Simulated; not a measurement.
Au:
```
Au
1.0
    4.47463     0.00000     0.00000
   -2.23732     3.87515     0.00000
    0.00000     0.00000    26.00000
Au
2
Direct
  0.33333   0.66667   0.50000
  0.66667   0.33333   0.50000
```
Free-standing layer in the xy plane with vacuum along z and no interaction between images.

In-plane strain on the PBE-relaxed layer, atoms relaxed; plane-wave PAW PBE. Strained cells keep their symmetry and size, so buckling under compression is not allowed; words on stability below refer to the unstrained layer.

| strain x / y (%) | ΔE (meV/atom) | tension xx (N/m) | tension yy (N/m) | work function (eV) |
|---|---|---|---|---|
| -4 / -4 | 73.7 | -3.88 | -3.88 | 5.78 |
| -2 / -2 | 16.8 | -1.65 | -1.65 | 5.83 |
| -1 / 0 | (withheld) | (withheld) | (withheld) | (withheld) |
| 0 / 0 | 0.0 | -0.01 | -0.01 | 5.84 |
| 1 / 0 | 1.0 | 0.36 | 0.29 | 5.85 |
| 2 / 2 | (withheld) | (withheld) | (withheld) | (withheld) |
| 4 / 4 | 49.4 | 2.00 | 2.00 | 5.90 |

Some entries are withheld; supply them.


- -1 / 0, ΔE (meV/atom): 1.1
- -1 / 0, tension xx (N/m): -0.41
- -1 / 0, tension yy (N/m): -0.34
- -1 / 0, work function (eV): 5.84
- 2 / 2, ΔE (meV/atom): 13.5
- 2 / 2, tension xx (N/m): 1.17
- 2 / 2, tension yy (N/m): 1.17
- 2 / 2, work function (eV): 5.87

Space group P6/mmm (flat honeycomb-type). The layer was typed in or built on a layer type; whether it exists free-standing was not checked. It is flat by the symmetry kept. The PBE relaxation kept the symmetry of its start; its stability against distortions is not shown here. Spin–orbit coupling is left out wherever it is not named.

Potentials: the later of the program's two PAW sets.
